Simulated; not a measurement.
A plane-wave DFT run (scalar-relativistic PAW potentials unless the input names others): input and command.

```yaml
crystal:
  lattice:
    - [-4.5224692042, 4.5224692042, 0.0]
    - [0.0, 4.5224692042, -4.5719100455]
    - [-4.5224692042, 0.0, -4.5719100455]
  atoms:
    - { symbol: Mg, position: [0.5, 0.5, 0.5], spin: 2.0 }
    - { symbol: Mg, position: [0.0, 0.0, 0.0] }
    - { symbol: "Y", position: [0.5, 0.0, 0.0] }
    - { symbol: Zr, position: [0.0, 0.5, 0.5] }
    - { symbol: Zr, position: [0.5, 0.5, 0.0] }
    - { symbol: Zr, position: [0.0, 0.0, 0.5] }
    - { symbol: Zr, position: [0.5, 0.0, 0.5] }
    - { symbol: Zr, position: [0.0, 0.5, 0.0] }
basis:
  ecutwfc: 420
kpoints:
  mp_grid: { grid: [8, 8, 8] }
hamiltonian:
  xc: pbe
scf:
  occupations: { method: gaussian, width: 0.1 }
  max_iter: 100
output:
  forces: true
  eigenvalues: true
  stress: true
```

```bash
dft run input.yaml --threads 1 --pin off --max-ram 2560MiB --backend cpu --events-out ev --progress --plain --runs-dir out
```

What is wrong with this input?

The program refuses it, because of a moment without spin polarisation (crystal.atoms[0].spin: not typed → 2.0). Without that key it is accepted.

Abridged log:
```
Error: inconsistent input (magnetization.spin_polarized): false but per-atom `spin:`, `per_species`, `initial_magnetization`, `magnetic_field`, or `spin_locking` is set
```